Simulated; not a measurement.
Input file for the unnamed code:

Unnamed-code input:
```yaml
crystal:
  lattice:
    - [3.5324875276, 0.0, 0.0]
    - [0.0, 3.5324875276, 0.0]
    - [0.0, 0.0, 7.0662156138]
  atoms:
    - { symbol: Al, position: [0.0, 0.0, 0.0] }
    - { symbol: Ga, position: [0.0, 0.0, 0.5] }
    - { symbol: Ni, position: [0.5, 0.5, 0.0] }
    - { symbol: Ni, position: [0.5, 0.5, 0.5] }
    - { symbol: Ni, position: [0.5, 0.0, 0.2492581802] }
    - { symbol: Ni, position: [0.5, 0.0, 0.7507418198] }
    - { symbol: Ni, position: [0.0, 0.5, 0.2492581802] }
    - { symbol: Ni, position: [0.0, 0.5, 0.7507418198] }
kpoints:
  mp_grid: { grid: [12, 12, 6] }
  band_path:
    path:
      - [[0.0, 0.0, 0.0], [0.0, 0.5, 0.0], [0.5, 0.5, 0.0], [0.0, 0.0, 0.0], [0.0, 0.0, 0.5], [0.0, 0.5, 0.5], [0.5, 0.5, 0.5], [0.0, 0.0, 0.5]]  # Γ-X-M-Γ-Z-R-A-Z
      - [[0.0, 0.5, 0.0], [0.0, 0.5, 0.5]]  # X-R
      - [[0.5, 0.5, 0.0], [0.5, 0.5, 0.5]]  # M-A
    npoints: 12
hamiltonian:
  xc: r2scan
  pseudopotentials: { kind: paw }
magnetization: { spin_polarized: true }
scf:
  n_extra_bands: 18
  convergence: { dr2_threshold: 0.0000000001 }
  occupations: { method: gaussian, width: 0.1 }
checkpoint: { write: metal.run }
output:
  forces: true
  stress: true
  eigenvalues: true
  cutoff_correction: 700 eV
  dos:
    e_range: [-15.0, 12.0]
    de: 0.05
    nscf_kmesh: { grid: [18, 18, 9] }
    projected: { site_lists: { cell: [Al, Ga, Ni] } }
```

Output (shortened):

```
Pseudopotentials: kind: paw
Pseudopotential: Al, paw, valence charge 3
Pseudopotential: Ga, paw, valence charge 13
Pseudopotential: Ni, paw, valence charge 18
Functional definition: r2SCAN
Crystal: 8 atoms, lattice volume = 88.176 Å³
Basis set: ecut = 500 eV, 2281 PW (Γ), exchange–correlation on 108×108×216 points (64 copies of the dense FFT grid, shifted against one another)
Bands: 80, of which v1, the nominal top of the filled ones, is band 62 counted from 1 (61 counted from 0)
Symmetry: 16 space group operations
Space group: P4/mmm (ITA 123), of the structure as read, at distance tolerance 4.5e-5 Å
k-points: 112 of 864
PAW frozen core: Al, regenerated for the run's functional
PAW frozen core: Ga, regenerated for the run's functional
PAW frozen core: Ni, regenerated for the run's functional
Initial density: superposition of atomic densities (chi_scale 0.1, normalization cell)
Initial wavefunctions: pseudopotential atomic-orbital guess
Eigensolver: davidson
Functional: x = r2scan, c = r2scan; τ floored in thin density (d = 2e-4 eV/Å³)
iter 1 solved again at ethr=1.52e-3 eV; its pass at ethr=3.10e-3 eV (dr2=1.89e0 eV) is discarded
SCF iter   1: F=—  HF=-39395.295891 eV  |F-HF|=—  |Δ(HF+E_count)|=         —  Δρ=3.44e-2 (↑1.91e-2 ↓3.44e-2)  dr2=1.76e0  dr2_τ=3.90e-2  dr2_m=1.34e-1  M=2.006 μB ∫|m|=2.466 μB  β_m=1.00  ethr=1.52e-3  ⟨swp⟩=4.3  Hψ=104762  notcnv=0
Mixer restart at iter 1: flushing history
all-band conjugate gradients solve this SCF's bands
preconditioner: auto → Kerker (q_TF=auto, 2.888 Å⁻¹)
spin=Collinear: Kerker preconditioning applied to the charge; magnetization (m = ρ↑ − ρ↓) channel mixes plain (no charge-response kernel on spin).
SCF iter   2: F=—  HF=-39396.836348 eV  |F-HF|=—  |Δ(HF+E_count)|=    1.54e0  Δρ=1.95e-2 (↑1.87e-2 ↓1.95e-2)  dr2=1.22e0  dr2_τ=4.50e-3  dr2_m=8.00e-3  M=1.978 μB ∫|m|=2.628 μB  β_m=1.00  ethr=1.42e-3  ⟨swp⟩=3.9  Hψ=34978  notcnv=0  defer=1760  κ⁻¹=1.0e0(r=1)
SCF iter   3: F=—  HF=-39400.203889 eV  |F-HF|=—  |Δ(HF+E_count)|=    3.37e0  Δρ=1.84e-2 (↑1.84e-2 ↓1.84e-2)  dr2=1.25e0  dr2_τ=2.56e-3  dr2_m=1.42e-3  M=1.937 μB ∫|m|=2.676 μB  β_m=1.00  ethr=9.88e-4  ⟨swp⟩=2.0  Hψ=21989  notcnv=0  defer=2489  κ⁻¹=2.0e-2(r=2)…
SCF iter   4: F=—  HF=-39403.390884 eV  |F-HF|=—  |Δ(HF+E_count)|=    3.19e0  Δρ=1.13e-2 (↑1.13e-2 ↓1.09e-2)  dr2=6.72e-1  dr2_τ=1.91e-3  dr2_m=1.77e-3  M=1.902 μB ∫|m|=2.691 μB  β_m=1.00  ethr=9.88e-4  ⟨swp⟩=3.1  Hψ=26682  notcnv=0  defer=2490  κ⁻¹=1.7e-2(r=3)
SCF iter   5: F=—  HF=-39405.043716 eV  |F-HF|=—  |Δ(HF+E_count)|=    1.65e0  Δρ=8.00e-3 (↑6.34e-3 ↓8.00e-3)  dr2=1.82e-1  dr2_τ=5.08e-4  dr2_m=2.41e-3  M=1.791 μB ∫|m|=2.707 μB  β_m=1.00  ethr=5.42e-4  ⟨swp⟩=3.1  Hψ=35115  notcnv=0  defer=2483  κ⁻¹=6.0e-3(r=4)
SCF iter   6: F=—  HF=-39405.121874 eV  |F-HF|=—  |Δ(HF+E_count)|=         —  Δρ=5.03e-3 (↑4.68e-3 ↓5.03e-3)  dr2=3.10e-2  dr2_τ=1.61e-4  dr2_m=1.74e-3  M=1.782 μB ∫|m|=2.616 μB  β_m=1.00  ethr=1.47e-4  ⟨swp⟩=2.2  Hψ=28176  notcnv=0  defer=2444
Mixer restart at iter 6: flushing history
SCF iter   7: F=—  HF=-39405.179862 eV  |F-HF|=—  |Δ(HF+E_count)|=   5.80e-2  Δρ=5.00e-3 (↑4.04e-3 ↓5.00e-3)  dr2=3.15e-2  dr2_τ=1.28e-4  dr2_m=2.99e-4  M=1.799 μB ∫|m|=2.643 μB  β_m=1.00  ethr=2.50e-5  ⟨swp⟩=1.9  Hψ=24807  notcnv=0  defer=2442  κ⁻¹=1.0e0(r=1)…
SCF iter   8: F=—  HF=-39405.201047 eV  |F-HF|=—  |Δ(HF+E_count)|=   2.12e-2  Δρ=4.42e-3 (↑3.65e-3 ↓4.42e-3)  dr2=2.66e-2  dr2_τ=1.18e-4  dr2_m=1.76e-4  M=1.807 μB ∫|m|=2.654 μB  β_m=1.00  ethr=2.50e-5  ⟨swp⟩=1.0  Hψ=17920  notcnv=0  defer=2442  κ⁻¹=8.3e-2(r=2)
SCF iter  26: F=-39405.247025 eV  HF=-39405.247025 eV  |F-HF|=0.00e0  |Δ(HF+E_count)|=  1.46e-11  Δρ=1.17e-7 (↑6.16e-8 ↓1.17e-7)  dr2=2.65e-11  dr2_τ=3.85e-14  dr2_m=7.67e-13  M=1.849 μB ∫|m|=2.725 μB  ethr=1.00e-12  ⟨swp⟩=10.1  Hψ=97982  notcnv=0
SCF 1 converged in 26 iterations: F = -39405.247025 eV  dr2 = 2.65e-11
Stability not checked (another_mixer)
NSCF: frozen V_eff on 111 k-points
NSCF: frozen V_eff on 275 k-points
SCF converged after 26 iterations
Magnetization: 1.8491 μB (62.9245 up, 61.0755 down)
Absolute magnetization: 2.7242 μB (∫|ρ↑−ρ↓|, with the PAW one-centre terms)
Spin contamination: 0.0840 ħ² per cell (⟨S²⟩ above its minimum at these occupations)
Per-site moments (μB) at R_I (Å): [(-0.03212252174638581, 1.02892394176995), (-0.027735463079969658, 1.0303614276544304), (0.375568797745514, 1.02892394176995), (0.3592612836723312, 1.0303614276544304), (0.3679434283260447, 1.02892394176995), (0.367943428326045, 1.02892394176995), (0.3679434283260441, 1.02892394176995), (0.36794342832604426, 1.02892394176995)]
Free energy (F): -39405.247025 eV
Harris-Foulkes:  -39405.247025 eV  (|F-HF|=0.00e0)
Internal energy: -39405.226143 eV  (E = F + TS)
E sigma→0 (E₀):  -39405.236584 eV
Entropy (-TS):   -0.020882 eV (-2.610 meV/atom)
Estimated correction to a cutoff of 700 eV: -0.013008 eV
Fermi energy:    16.959150 eV
--- Per-component energies (eV) ---
  E_band       = -1870.958110
  E_kinetic    = 1845.968619
  E_local      = -24279.866176  (includes V_loc(G=0)·N_el)
  E_nonlocal   = 4283.160761
  E_hartree    = 10413.874418
  E_xc         = -576.742240
  E_vxc        = -801.031739  (∫ρ·V_xc dr)
  E_paw        = -12349.013217  (= ΣΔE_a)
  E_vpaw       = -3804.644720  (= ΣTr[D̂ρ^β])
  E_aug_tail   = 0.001323  (compensation charges beyond the density's cutoff)
  E_vtau       = 57.705279  (kinetic-family band-sum trace: ∫τ·v_τ [+ j·A + Jᵃ·Aᵃ] dr)
  E_ewald      = -18740.096042
  E_core_change = -2.513589  (= ΣΔE_core)
  E_smearing   = -0.020882  (= −TS)
  E_closure    =  0.000000  (closes the sum)
  Σ components = -39405.247025   (vs F -39405.247025, Δ=0.00e0)
  [band-id]    e_kinetic+e_local+e_nonlocal+2·e_hartree+e_vxc+e_vpaw+e_augmentation_tail+e_vtau = -1870.957818   (vs E_band -1870.958110, Δ=2.92e-4)
--- Forces (eV/Å), atoms counted from 1 ---
  atom   1  Al     0.00000000     0.00000000     0.00000000
  atom   2  Ga     0.00000000     0.00000000     0.00000000
  atom   3  Ni     0.00000000     0.00000000     0.00000000
  atom   4  Ni     0.00000000     0.00000000     0.00000000
  atom   5  Ni     0.00000000     0.00000000    -0.00059331
  atom   6  Ni     0.00000000     0.00000000     0.00059331
  atom   7  Ni     0.00000000     0.00000000    -0.00059331
  atom   8  Ni     0.00000000     0.00000000     0.00059331
  max |Σ_I F_I| component: 1.52e-18 eV/Å
--- Stress (GPa, compression-positive) ---
       -0.008963       0.000000       0.000000
        0.000000      -0.008963       0.000000
        0.000000       0.000000      -0.000380
  P = ⅓ Tr σ = -0.0061 GPa (-0.061 kbar)
  The stress holds the Pulay correction. Without it, at fixed plane waves, as pw.x and ABINIT print it: P = -0.1575 GPa
  The stress includes an estimate of the error left by incomplete SCF convergence (largest component  0.0000 GPa …
--- Band table (eV; the first three rows and the last of 224) ---
  k-point 0 ↑: bands = ["-90.1511", "-90.1245", "-90.1221", "-90.1027", "-90.1026", "-90.0779", "-49.1374", "-49.1270", "-49.1270", "-49.1037", "-49.1037", "-49.0687", "-49.0259", "-49.0259", "-49.0220", "-48.9994", "-48.9978", "-48.9860", "-48.9860", "-48.9803", "-48.9803", "-48.9672", "-48.9614", "-48.9614", "1.8643", "1.9005", "1.9272", "1.9272", "1.9301", "5.8509", "8.5552", "9.6546", "12.0819", "12.9954", "13.0063", "13.0322", "13.2278", "13.2295", "13.2295", "13.4642", "13.4642", "13.5427", "14.1529", "14.4851", "14.4851", "14.9066", "14.9405", "15.3120", "15.3120", "15.3410", "15.3853", "15.3853", "15.4681", "15.6070", "16.0976", "16.0977", "16.1500", "16.4229", "16.5281", "16.5281", "16.5292", "16.5304", "17.6041", "17.6041", "17.6079", "22.4990", "22.4990", "23.0868", "23.0868", "23.5351", "23.6139", "24.1269", "24.7225", "25.4508", "25.8600", "28.0463", "29.7669", "29.7669", "29.7696", "31.6466"]
  k-point 1 ↑: bands = ["-90.1511", "-90.1254", "-90.1213", "-90.1027", "-90.1026", "-90.0779", "-49.1362", "-49.1258", "-49.1258", "-49.1054", "-49.1054", "-49.0736", "-49.0252", "-49.0252", "-49.0161", "-48.9993", "-48.9979", "-48.9861", "-48.9861", "-48.9798", "-48.9798", "-48.9694", "-48.9619", "-48.9619", "1.8644", "1.9007", "1.9272", "1.9272", "1.9301", "5.9326", "8.0685", "10.2305", "12.1100", "12.9189", "12.9831", "13.0551", "13.2389", "13.2389", "13.2439", "13.4511", "13.4511", "13.5189", "14.0447", "14.5273", "14.5273", "14.9468", "14.9648", "15.2432", "15.2432", "15.3244", "15.4352", "15.4352", "15.5434", "15.6978", "16.0455", "16.0979", "16.1497", "16.3279", "16.3279", "16.3909", "16.5294", "16.5304", "17.2203", "17.9392", "17.9392", "21.5805", "21.5805", "23.6164", "23.7425", "24.0903", "24.0903", "24.3744", "24.7198", "25.3732", "26.2553", "28.2180", "29.4306", "29.4306", "29.4635", "31.1849"]
  k-point 2 ↑: bands = ["-90.1509", "-90.1266", "-90.1202", "-90.1026", "-90.1026", "-90.0779", "-49.1335", "-49.1226", "-49.1226", "-49.1096", "-49.1096", "-49.0820", "-49.0239", "-49.0239", "-49.0042", "-48.9990", "-48.9982", "-48.9862", "-48.9862", "-48.9786", "-48.9786", "-48.9755", "-48.9632", "-48.9632", "1.8644", "1.9010", "1.9272", "1.9272", "1.9301", "6.1596", "7.4075", "11.1293", "12.1453", "12.7302", "12.8367", "13.1875", "13.2621", "13.2621", "13.2876", "13.4203", "13.4203", "13.4602", "13.8108", "14.6515", "14.6515", "15.0212", "15.0679", "15.0679", "15.1064", "15.2832", "15.5667", "15.5667", "15.7312", "15.8588", "15.8903", "16.0215", "16.0215", "16.0948", "16.1520", "16.2989", "16.4777", "16.5296", "16.5301", "18.6319", "18.6319", "20.5194", "20.5194", "23.6213", "23.8558", "24.6301", "24.7143", "25.3977", "25.3977", "26.1552", "27.0125", "28.3234", "28.3234", "28.7136", "28.7602", "30.4267"]
  k-point 111 ↓: bands = ["-89.4951", "-89.4767", "-89.4767", "-89.4766", "-89.4766", "-89.4592", "-48.5125", "-48.5124", "-48.5024", "-48.5024", "-48.4854", "-48.4854", "-48.4439", "-48.4342", "-48.4072", "-48.4072", "-48.3936", "-48.3936", "-48.3818", "-48.3818", "-48.3040", "-48.2850", "-48.2699", "-48.2699", "1.8506", "1.8845", "1.8845", "1.9551", "2.0058", "9.7801", "10.8692", "11.9887", "11.9887", "12.1920", "12.1920", "13.0536", "13.2849", "13.8099", "13.9255", "14.3138", "14.3138", "14.4008", "14.4008", "14.8292", "14.8823", "15.1240", "15.1240", "15.1299", "15.1299", "15.3059", "15.3180", "15.8072", "15.8072", "15.9106", "15.9106", "15.9501", "15.9727", "16.0214", "16.1981", "16.2242", "16.3570", "16.8909", "16.9027", "17.6971", "17.6971", "17.7567", "17.7567", "21.1428", "22.0906", "22.6932", "22.6932", "23.3767", "23.3767", "23.7994", "24.1317", "30.5916", "32.0034", "33.6858", "33.6858", "34.5573"]
  band table: 80 of 80 bands, residual norms ≤ 1.0e-3 eV
```

Cost: very roughly 14 core-minutes on shared cores.

The workflow started from a Materials Project entry (that database holds measured and hypothetical structures alike); the Crystallography Open Database copy checked does not list it. With Al and Ga taken as one species the cell has the higher symmetry Pm-3m, so it may be an ordered model of a mixed-site phase. Its standing as an ambient phase is unchecked. The cell was relaxed with r²SCAN under the symmetry of its start; its stability against distortions is not shown here. The run started spin-polarised, from moments set by site (left out of the input above). The final state is ferromagnetic, the only order run, not a proven ground state. Other orbital occupations within this spin state were not tried. For itinerant 3d metals, meta-GGAs of the SCAN family and hybrids are commonly reported to give too large moments. Point labels and valley counts follow the cell and symmetry of the run, lower than the named group. Axis ratios of metals converge slowly with the k-mesh, so a and c are less sure than the volume. Spin–orbit coupling is left out wherever it is not named.

Potentials: the later of the program's two PAW sets.

The unnamed code is a plane-wave DFT program.
